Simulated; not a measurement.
SrVO3 (cubic perovskite, space group No. 221) at seven volumes, DFT-HSE06 with PAW potentials, scaled uniformly. One row is withheld.

```csv
V (Å³/atom),P (GPa)
10.188,?
10.524,14.29
10.860,6.57
11.196,0.00
11.532,-5.57
11.867,-10.31
12.203,-14.32
```

Question: Fit the shown pressures and predict the withheld one.

Answer: P = (3/2)B₀(x^(7/2) − x^(5/2))[1 + (3/4)(B′ − 4)(x − 1)] with x = (V₀/V)^(2/3). Least squares on the six rows gives V₀ = 11.196 Å³/atom, B₀ = 201 GPa, B′ = 4.43. At V = 10.188, x = 1.0649 and P = 23.39 GPa. The run itself gave 23.38 GPa.

Space group Pm-3m (cubic perovskite). The HSE06 relaxation kept the symmetry of its start. The final state is ferromagnetic, chosen from 3 collinear starts compared on coarse meshes with r²SCAN (ties went to the first, and starts can fall back to one state), not a proven ground state. Other orbital occupations within this spin state were not tried. The hybrid run found no gap, on a coarse k-mesh.

Potentials: the later of the program's two PAW sets.
